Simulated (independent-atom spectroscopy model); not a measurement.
## TaN: photoelectron survey

Material: TaN, density 14.3 g/cm³ (nominal value). Simulated without chemical shifts from Dirac-Slater cross sections, dipole angular factors and TPP-2M paths; analyser transmission is flat. The TPP-2M gap parameter is set to 0, which shortens the paths if the solid is an insulator. At this photon energy non-dipole terms are ignored and TPP-2M is extrapolated. Listed are full shells bound by more than 14 eV, with kinetic energy above 150 eV and area above 1 % of the strongest (a doublet is listed only if both partners pass the cuts on binding and kinetic energy, and then whole if its stronger partner passes 1 %); Auger lines and the 2s levels of N, O and F are left out, and shallow levels are bands in real solids.

Conditions: photon energy 2984.3 eV, 54.7° between source and analyser.

Peaks as binding energy (eV) (assignment, relative intensity): 21.6 (Ta 4f7/2, 6.4), 23.5 (Ta 4f5/2, 5.1), 32.7 (Ta 5p3/2, 3.3), 42.2 (Ta 5p1/2, 1.7), 69.7 (Ta 5s, 1.7), 226.4 (Ta 4d5/2, 27.8), 237.9 (Ta 4d3/2, 20.0), 400.9 (Ta 4p3/2, 21.0), 401.6 (N 1s, 3.2), 463.4 (Ta 4p1/2, 10.1), 563.4 (Ta 4s, 8.0), 1735.0 (Ta 3d5/2, 100.0), 1793.0 (Ta 3d3/2, 68.7), 2194.0 (Ta 3p3/2, 35.9), 2469.0 (Ta 3p1/2, 11.7), 2708.0 (Ta 3s, 5.5).
